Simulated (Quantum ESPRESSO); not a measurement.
MgS (Fm-3m) under strain

```yaml
crystal:
  lattice:
    - [0.00000, 2.60440, 2.60440]
    - [2.60440, 0.00000, 2.60440]
    - [2.60440, 2.60440, 0.00000]
  atoms:
    - { symbol: Mg, position: [0.00000, 0.00000, 0.00000] }
    - { symbol: S, position: [0.50000, 0.50000, 0.50000] }
```
The cell was made here from a computed Materials Project entry: atoms relaxed in the unchanged cell (PBE without dispersion, pw.x of a modified build of Quantum ESPRESSO, symmetry kept). The parent is MgS in Fm-3m; whether this form has been observed was not checked. Stability against distortions was not tested.

The last row's change in full: strained by +2 % along the cube axis and by -1 % across it, atoms relaxed (PBE, pw.x of Quantum ESPRESSO); the other rows go along the same path.

Method: field gradients by PBE PAW (JTH datasets; density from pw.x of Quantum ESPRESSO, gradients reconstructed from it by a script), 20 Ha, k-mesh 7×7×7 through Γ. Values are those of the named site's first atom. Cores are frozen. Against all-electron runs on small test molecules, this scheme's |Vzz| missed by −3 % on S. Mg had no test against all-electron runs.

Unchanged cell: Vzz Mg (a.u.) = 0.000, Vzz S (a.u.) = 0.000.

Question: How do these values move along the path (axial strain (%): -2, -1, +1, +2)?

Answer: 
| axial strain (%) | Vzz Mg (a.u.) | Vzz S (a.u.) |
|---|---|---|
| -2 | -0.057 | -0.027 |
| -1 | -0.028 | -0.014 |
| 0 | 0.000 | 0.000 |
| +1 | 0.028 | 0.012 |
| +2 | 0.055 | 0.025 |

As single numbers, gradients under 0.02 a.u. lie near what cutoff and mesh leave (some 0.003 a.u. in our sweeps); these rows share cutoff and mesh counts, so their differences are steadier.
